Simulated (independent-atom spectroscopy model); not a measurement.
**CeSi₂Os₂: ion backscattering**

Material: CeSi₂Os₂, density 11.103 g/cm³ (from a DFT-relaxed cell). Simulated ion backscattering from a thin film (Rutherford cross sections with L'Ecuyer screening, mean atomic weights, no energy loss or resonances); ideal resolution, and atoms about as light as the ion give no peak.

Conditions: 2 MeV ⁴He ions, scattering angle 120°.

```tsv
energy (keV)	assignment	relative intensity	kinematic factor	cross section (b/sr)
1300	Si	3.4	0.6500	0.440
1836	Ce	29.2	0.9178	7.66
1878	Os	100.0	0.9388	13.1
```

Problem. How do the shares of the listed intensity compare with the atomic fractions?

Solution. Os: 75.4 % of the intensity, 40.0 % of the atoms; Ce: 22.1 % of the intensity, 20.0 % of the atoms; Si: 2.5 % of the intensity, 40.0 % of the atoms. The Rutherford cross section grows roughly as Z².
